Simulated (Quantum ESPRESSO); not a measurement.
RbSrCl3, space group P4/mbm (No. 127):

```
RbSrCl3
1.0
    7.73441     0.00000     0.00000
    0.00000     7.73441     0.00000
    0.00000     0.00000     5.71582
Rb Sr Cl
2 2 6
Direct
  0.50000   0.00000   0.00000
  0.00000   0.50000   0.00000
  0.00000   0.00000   0.50000
  0.50000   0.50000   0.50000
  0.00000   0.00000   0.00000
  0.50000   0.50000   0.00000
  0.67324   0.17324   0.50000
  0.32676   0.82676   0.50000
  0.82676   0.67324   0.50000
  0.17324   0.32676   0.50000
```
Geometry: a computed entry of the Materials Project; it was not checked against measured cells. It is RbSrCl3 in P4/mbm; whether this form has been observed was not checked. Stability against distortions was not tested.

```json
[
 {"site": "Rb", "Wyckoff letter": "d", "site symmetry": "mmm"},
 {"site": "Sr", "Wyckoff letter": "b", "site symmetry": "4/m"},
 {"site": "Cl1", "Wyckoff letter": "a", "site symmetry": "4/m"},
 {"site": "Cl2", "Wyckoff letter": "h", "site symmetry": "m2m"}
]
```

Cores are frozen. Against all-electron runs on small test molecules, this scheme's |Vzz| missed by −3 to −9 % on Cl. Rb, Sr had no test against all-electron runs.

Problem. Where does symmetry force the field gradient to vanish or to be axial, and what does a PBE PAW density (pw.x of a modified build of Quantum ESPRESSO, JTH datasets) with the all-electron reconstruction of Petrilli and co-workers give?

Solution. 
```csv
site,by symmetry,Vzz (a.u.),η_Q
Rb,η is free,0.371,0.85
Sr,"axial, η = 0 (an axis of order 3 or more)",0.043,0.00
Cl1,"axial, η = 0 (an axis of order 3 or more)",0.219,0.00
Cl2,η is free,0.257,0.72
```
